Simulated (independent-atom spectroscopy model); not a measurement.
Calculated by the mixture rule from the Elam, Ravel and Sieber tables (narrow beam).

Task: What fraction of a narrow beam of 1.79 keV photons passes 0.00084 mm of Th₂In (density 10.377 g/cm³)?

Result: The formula mass is 578.8 g/mol (xraylib weights).

```csv
element,atoms,mass fraction,μ/ρ (cm²/g),product
Th,2,0.8016,2191,1756
In,1,0.1984,2055,407.6
```

The sum is μ/ρ = 2164 cm²/g, so μ = 22460 cm⁻¹ and the transmission is exp(−μt) = 0.152.
